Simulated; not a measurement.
One crystal and one scan (frozen-phonon scan) at two levels, PBE (plane waves to 420 eV, PAW, scalar-relativistic) and PBEsol (plane waves to 420 eV, PAW, scalar-relativistic), each from its own relaxed cell, both on a 7×14×14 k mesh.

The crystal is hypothetical Pd (diamond); a phonon pattern at L = (0.5, 0.0, 0.0) is frozen into a 4-atom cell, Q being the largest atomic displacement.

Pd is run without spin polarisation. Pd was placed on the diamond prototype; in this space group it isn't among the measured cells at hand, so it is a hypothetical phase, unless it forms under other conditions; the measured ambient cells at hand have space group No. 225. Pd was relaxed with its symmetry unable to fall, and the cell is a saddle: other modes at L and X are imaginary at both levels. With partly filled bands, energies and forces of such displacements shift with the k mesh and the smearing. Both scans cover Q from -0.100 to 0.100 Å.

| quantity | run 1 | run 2 |
|---|---|---|
| Lattice constant a (Å) | 5.685 | 5.809 |
| Energy at Q = 0.100 Å (meV/cell) | 51.6 | 47.0 |
| Harmonic wavenumber from the curvature (finite differences) (cm⁻¹ (negative: imaginary)) | 79 | 77 |

Which run is which level?

Run 2 is PBE, run 1 is PBEsol. PBE gives the higher value for: lattice constant a. PBE gives the lower value for: energy at Q = 0.100 Å. Both give the same space group of the distorted cell: R-3m (No. 166), lowered from Fd-3m.

(For displaced atoms, the force is minus the slope of the energy, and its curvature is a force constant, which sets phonon frequencies.)
